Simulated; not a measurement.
Consider the following.

Sr$_{2}$H$_{3}$NO$_{6}$:
```cif
data_H3NO6Sr2
_chemical_formula_sum 'Sr2 H3 N1 O6'
_space_group_name_H-M_alt 'P-62m'
_space_group_IT_number 189
_space_group_name_Hall 'P -6 -2'
_cell_length_a 6.44680
_cell_length_b 6.44680
_cell_length_c 3.46844
_cell_angle_alpha 90.000
_cell_angle_beta 90.000
_cell_angle_gamma 120.000
loop_
_atom_site_label
_atom_site_type_symbol
_atom_site_symmetry_multiplicity
_atom_site_Wyckoff_symbol
_atom_site_fract_x
_atom_site_fract_y
_atom_site_fract_z
_atom_site_occupancy
Sr1 Sr 2 d 0.33333 0.66667 0.50000 1
H1 H 3 f 0.00000 0.30179 0.00000 1
N1 N 1 b 0.00000 0.00000 0.50000 1
O1 O 3 g 0.19328 0.19328 0.50000 1
O2 O 3 f 0.00000 0.45321 0.00000 1
```

This is the LDA-relaxed structure.

Task: All from LDA in a plane-wave PAW code, unless another level is named. Estimate the electronic dielectric constant ε∞ (DFPT).

Result: 3.10 (xx = yy), 2.79 (zz).

Task: And the Born charges (a third of the trace)?

Result: Sr +2.47, H +0.30, N +1.96, O -1.49 to -1.11 e.

The workflow started from a Materials Project entry (that database holds measured and hypothetical structures alike); the Crystallography Open Database files this formula in space group No. 189, but the cells were not matched. Whether it is the stable phase at ambient conditions was not checked. Symmetry was held in the LDA relaxation. At this level the phase is dynamically unstable (imaginary phonons). Spin–orbit coupling is left out wherever it is not named.

Potentials: the later of the program's two PAW sets.
